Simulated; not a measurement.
BiOF:
```
BiOF
1.0
    3.69444     0.00000     0.00000
    0.00000     3.69444     0.00000
    0.00000     0.00000     6.08345
Bi O F
2 2 2
Direct
  0.00000   0.50000   0.78794
  0.50000   0.00000   0.21206
  0.00000   0.00000   0.00000
  0.50000   0.50000   0.00000
  0.50000   0.00000   0.65133
  0.00000   0.50000   0.34867
```

Relaxed with LDA.

Give the Bader charges and basin volumes of the independent atoms, the unnamed program at the LDA level (PAW).



```csv
atom,Bader charge (e),Bader volume (Å³)
Bi1,+1.95,17.3
O3,-1.15,10.4
F5,-0.81,13.8
```

Space group P4/nmm. The first step of the workflow began from a Materials Project structure, measured or hypothetical; the Crystallography Open Database files this formula in space group No. 129, but the cells were not matched. Its standing as an ambient phase is unchecked. Symmetry was held in the LDA relaxation; its stability against distortions is not shown here. A crystal of weakly bound units computed without a dispersion correction: the cell and the soft elastic constants depend strongly on that. Spin–orbit coupling is left out wherever it is not named.

Potentials: the later of the program's two PAW sets.
